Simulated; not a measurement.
**From a trial cell to the properties of rocksalt-structured FrI**

Level of theory: DFT, PBEsol, scalar-relativistic, no spin polarisation; plane waves to 600 eV with PAW datasets, Γ-centred 8×8×8 mesh, 0.05 eV Gaussian smearing. The datasets are the program's generated set soft_2.

The cell came from substitution into a structure type; no database entry of this phase was matched, which doesn't show that none exists.

Starting cell:

```
CELL_PARAMETERS angstrom
0.00000 4.19076 4.19076
4.19076 0.00000 4.19076
4.19076 4.19076 0.00000
ATOMIC_POSITIONS crystal
Fr 0.50000 0.50000 0.50000
I 0.00000 0.00000 0.00000
```

The steps in volume:

```tsv
run	level	k-mesh	kind	V (Å³/atom)	P (GPa)	E − E(final) (meV/atom)	gap on the mesh (eV)
1	PBEsol	8×8×8	fixed cell	73.60	-1.2	64.6	3.23
2	PBEsol	8×8×8	fixed cell	73.00	-1.2	60.2	3.24
3	PBEsol	8×8×8	fixed cell	69.35	-1.0	34.5	3.30
4	PBEsol	8×8×8	fixed cell	65.89	-0.8	14.0	3.38
5	PBEsol	8×8×8	fixed cell	62.59	-0.5	0.0	3.45
```

At this volume the pressure is -0.52 GPa; it isn't quite the equilibrium of this level of theory.

The final structure (symmetry read at 0.01 Å). Symmetry: Fm-3m, No. 225, cubic system. Conventional cell: a = 7.941 Å, b = 7.941 Å, c = 7.941 Å, α = 90.00°, β = 90.00°, γ = 90.00°. Fr (site symmetry m-3m) is surrounded by 6 I at 3.97 Å. Around I (site symmetry m-3m) lie 6 Fr at 3.97 Å. (Neighbours are counted to 15 % beyond the shortest distance.)

- At the final geometry the gap, band path included, is 3.45 eV.
- The runs in the table took roughly 0.6 core-minutes.

**What lies behind the numbers.**

Formal charges Fr⁺, I⁻ balance and leave closed shells on every ion, so a band insulator is expected, and the gap is 3.45 eV.

Within 0.6 eV of the edges the projected states are 95 % I 5p at the top of the valence band and 84 % Fr 7s at the bottom of the conduction band. Crossing the gap moves an electron from the anion's filled p shell to the metal's empty orbitals, as in ionic insulators.

Shannon's ionic radii give a check on the bond lengths: Fr⁺ with 6 neighbours 1.80 Å + I⁻ 2.20 Å = 4.00 Å against a computed mean of 3.97 Å. Sums and bonds agree within 3 %, so ion sizes set the bond lengths.

Semilocal functionals underestimate band gaps, commonly by a third or more. No spin–orbit coupling, a notable omission for heavy elements.
